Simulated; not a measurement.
TiPbO3:
Space group P4mm (No. 99); a = 3.855 Å, b = 3.855 Å, c = 4.054 Å, α = 90.00°, β = 90.00°, γ = 90.00°

| atom | site | symmetry | x | y | z |
|---|---|---|---|---|---|
| Ti | 1b | 4mm | 0.5000 | 0.5000 | 0.5724 |
| Pb | 1a | 4mm | 0.0000 | 0.0000 | 0.1063 |
| O | 2c | 2mm. | 0.0000 | 0.5000 | 0.5001 |
| O | 1b | 4mm | 0.5000 | 0.5000 | 0.0112 |

This is the LDA-relaxed structure.

Task: All from DFT-LDA with PAW potentials, unless another level is named. Give the static dielectric constant ε0 (ions relaxed, cell fixed).

Result: 167 (xx = yy), 31.7 (zz).

Task: Next, the Born charges (a third of the trace)?

Result: Ti +6.08, Pb +3.71, O -3.38 to -3.03 e.

Task: Give the largest static χ(2) component.

Result: 55 pm/V.

Task: Predict the electronic dielectric constant ε∞ (DFPT).

Result: 7.62 (xx = yy), 7.07 (zz).

Symmetry was held in the LDA relaxation. No spin polarisation was allowed. Scalar-relativistic: spin–orbit coupling is off unless named, which matters more the heavier the elements.

Potentials: the earlier of the program's two PAW sets. The files were generated under PBE; for other functionals the program regenerates the frozen cores, and for LDA and PBEsol the local potential too.
